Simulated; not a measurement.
B6P:
```cif
data_B12P2
_chemical_formula_sum 'B12 P2'
_space_group_name_H-M_alt 'P 1'
_space_group_IT_number 1
_cell_length_a 5.22677
_cell_length_b 5.22677
_cell_length_c 5.22677
_cell_angle_alpha 69.646
_cell_angle_beta 69.646
_cell_angle_gamma 69.646
loop_
_space_group_symop_operation_xyz
  'x, y, z'
loop_
_atom_site_label
_atom_site_type_symbol
_atom_site_fract_x
_atom_site_fract_y
_atom_site_fract_z
_atom_site_occupancy
B1 B 0.18382 0.71754 0.18382 1
B2 B 0.81618 0.28246 0.81618 1
B3 B 0.18382 0.18382 0.71754 1
B4 B 0.81618 0.81618 0.28246 1
B5 B 0.71754 0.18382 0.18382 1
B6 B 0.28246 0.81618 0.81618 1
B7 B 0.01324 0.32623 0.01324 1
B8 B 0.98676 0.67377 0.98676 1
B9 B 0.01324 0.01324 0.32623 1
B10 B 0.98676 0.98676 0.67377 1
B11 B 0.32623 0.01324 0.01324 1
B12 B 0.67377 0.98676 0.98676 1
P1 P 0.40505 0.40505 0.40505 1
P2 P 0.59495 0.59495 0.59495 1
```

Relaxed with DFT-PBEsol with PAW potentials. Indices refer to the conventional cell of R-3m, a = b = 5.9694 Å, c = 11.7885 Å, α = β = 90.00°, γ = 120.00°.

Task: Simulate the powder diffraction pattern (Cu Kα1, λ = 1.54056 Å; lines above 1 %) up to 2θ = 90°.

Result: Simulated powder pattern, Cu Kα1, λ = 1.54056 Å (kinematic, ideal powder, no thermal factors, no anomalous dispersion; the 30 strongest lines at most, above 1 %, up to 2θ = 90°):

| 2θ (°) | d (Å) | I/Imax (%) | hkl |
|---|---|---|---|
| 18.73 | 4.734 | 9.0 | (1 0 -1 1) |
| 22.61 | 3.930 | 12 | (0003) |
| 22.86 | 3.887 | 71 | (0 1 -1 2) |
| 29.91 | 2.985 | 54 | (1 1 -2 0) |
| 35.02 | 2.560 | 72 | (1 0 -1 4) |
| 35.53 | 2.525 | 100 | (0 2 -2 1) |
| 42.09 | 2.145 | 24 | (0 1 -1 5) |
| 46.16 | 1.965 | 4.3 | (0006) |
| 46.70 | 1.943 | 7.1 | (0 2 -2 4) |
| 47.11 | 1.928 | 31 | (2 1 -3 1) |
| 55.99 | 1.641 | 26 | (1 1 -2 6) |
| 56.46 | 1.629 | 8.7 | (2 1 -3 4) |
| 57.51 | 1.601 | 3.3 | (1 0 -1 7) |
| 58.43 | 1.578 | 3.9 | (3 0 -3 3)+(0 3 -3 3) |
| 61.59 | 1.504 | 43 | (1 2 -3 5) |
| 62.15 | 1.492 | 21 | (2 2 -4 0) |
| 65.53 | 1.423 | 19 | (1 3 -4 1) |
| 65.85 | 1.417 | 3.2 | (0 1 -1 8) |
| 66.17 | 1.411 | 11 | (0 2 -2 7) |
| 67.02 | 1.395 | 9.5 | (2 2 -4 3) |
| 67.13 | 1.393 | 12 | (3 1 -4 2) |
| 72.96 | 1.296 | 15 | (3 0 -3 6)+(0 3 -3 6) |
| 73.37 | 1.289 | 3.9 | (1 3 -4 4) |
| 73.68 | 1.285 | 5.1 | (4 0 -4 1) |
| 77.92 | 1.225 | 12 | (3 1 -4 5) |
| 82.98 | 1.163 | 3.1 | (2 3 -5 2) |
| 84.16 | 1.149 | 3.9 | (1 0 -1 10) |
| 86.13 | 1.128 | 4.5 | (4 1 -5 0) |
| 88.87 | 1.100 | 4.3 | (3 2 -5 4) |
| 89.75 | 1.092 | 3.6 | (1 3 -4 7) |

The first step of the workflow began from a Materials Project structure, measured or hypothetical; the Crystallography Open Database copy checked does not list it. Its standing as an ambient phase is unchecked. Symmetry was held in the PBEsol relaxation; whether a distortion lowers the energy is not shown.

Potentials: the earlier of the program's two PAW sets. The files were generated under PBE; for other functionals the program regenerates the frozen cores, and for LDA and PBEsol the local potential too.
